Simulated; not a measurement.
MoN (NiAs type, P6_3/mmc), PBEsol in a plane-wave PAW code, all energies at zero smearing, with the estimated change up to a 700 eV cutoff added, with one set of potentials and settings (totals compare only within such a set). Cell of 4 atoms (2 Mo, 2 N): -10554.275 eV.

```
element             reference phase  E (eV/atom)
-------  --------------------------  -----------
Mo       Im-3m, 1 atoms in the cell   -4897.4695
N        P2_13, 8 atoms in the cell    -378.4882
```

Formation energy per atom, worked out: (-10554.275 − 2×(-4897.4695) − 2×(-378.4882))/4 = -0.590 eV/atom (-57 kJ per mol of atoms), at 0 K, without zero-point energy or fitted corrections.

The workflow started from a Materials Project entry (that database holds measured and hypothetical structures alike); the Crystallography Open Database copy checked does not list it. COD files the formula under space group No. 186, so this cell is another polymorph or a model. Its standing as an ambient phase is unchecked. The cell was relaxed with PBEsol under the symmetry of its start; whether a distortion lowers the energy is not shown. The run is not spin-polarised. The references are the lowest solids computed at this level, not always the standard phases (solids in place of the gases).

Potentials: the later of the program's two PAW sets.
